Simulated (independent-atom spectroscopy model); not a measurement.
## Microprobe k-ratios of LaH₃

Material: LaH₃, density 5.447 g/cm³ (from a DFT-relaxed cell). Simulated microprobe data: single-scattering Monte Carlo (8000 tracks, Dirac elastic cross sections, Joy-Luo stopping), k-ratios against notional pure-element standards, absorption on the way out, no fluorescence or Coster-Kronig feeding. H to Be give no line.

Input settings:

```yaml
task: "epma"
elements: ["La", "H"]
counts: [1, 3]
density: 5.447   # g/cm^3
beam_energy: 15.0   # keV
take_off_angle: 52.5   # deg
```

Beam 15 keV at normal incidence, take-off angle 52.5°.

| line | mass share (%) | k-ratio | k / mass fraction | escaping fraction | mean depth (nm) |
| --- | --- | --- | --- | --- | --- |
| La Lα | 97.9 | 0.915 | 0.93 | 0.95 | 260 |

Run: 0.63 s of CPU time on 1 thread of Intel(R) Xeon(R) Processor @ 2.60GHz (shared host), peak memory 0.87 GiB. The time includes the standards where they had not yet been cached.
